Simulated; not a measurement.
# BaGaSiH, first-principles data

BaGaSiH:
```
BaGaSiH
1.0
    4.27198     0.00000     0.00000
   -2.13599     3.69964     0.00000
    0.00000     0.00000     5.25690
Ba Ga Si H
1 1 1 1
Direct
  0.00000   0.00000   0.00094
  0.66667   0.33333   0.54300
  0.33333   0.66667   0.45768
  0.66667   0.33333   0.87208
```

Space group P3m1 (No. 156); conventional cell a = 4.272 Å, b = 4.272 Å, c = 5.257 Å, α = 90.00°, β = 90.00°, γ = 120.00°.

Method: r²SCAN (plane waves, PAW). The cell and atoms are relaxed at this level. Other levels are named where they apply.

Cell and energy:

```
Quantity                                                       Value
-----------------------------------------------------  -------------
Volume per atom                                             20.77 Å³
Density                                                   4.72 g/cm³
Formation energy from the elements (no fitted shifts)  -0.53 eV/atom
```

Electronic structure:

```
Item                                                                                             Result
--------------------------------------------------------------  ---------------------------------------
Band gap                                                                             0.77 eV (indirect)
Valence-band maximum                                            on the H–A line, 95 % of the way from H
Conduction-band minimum                                                     at M (3 equivalent valleys)
Smallest direct gap on the standard path                                                        1.29 eV
Electron effective mass                                            0.19, 0.43, 11 mₑ (principal values)
Weight of the conduction-edge state by species (Voronoi cells)        Ga 33 %, Si 31 %, Ba 24 %, H 11 %
Hole effective mass                                               0.23, 0.77, 2.2 mₑ (principal values)
Weight of the valence-edge state by species (Voronoi cells)           Si 53 %, H 23 %, Ba 12 %, Ga 12 %
HSE06 gap on the r²SCAN cell                                                                    1.00 eV
Gap with spin–orbit coupling                                                                    0.76 eV
```

Mechanics:

```
Item                                  Result
----------------------------------  --------
Bulk modulus (Birch–Murnaghan fit)  50.6 GPa
Pressure derivative B′                   4.1
```

Charges:

```
Quantity                                         Value
-------------  ---------------------------------------
Bader charges  Ba +1.30, Ga +0.20, Si -0.92, H -0.58 e
```

The first step of the workflow began from a Materials Project structure, measured or hypothetical; the Crystallography Open Database files this formula in space group No. 156, but the cells were not matched. Its standing as an ambient phase is unchecked. The cell was relaxed with r²SCAN under the symmetry of its start; whether a distortion lowers the energy is not shown. The references are the lowest solids computed at this level, not always the standard phases (solids in place of the gases). Scalar-relativistic: spin–orbit coupling is off unless named, which matters more the heavier the elements.

Potentials: the later of the program's two PAW sets.
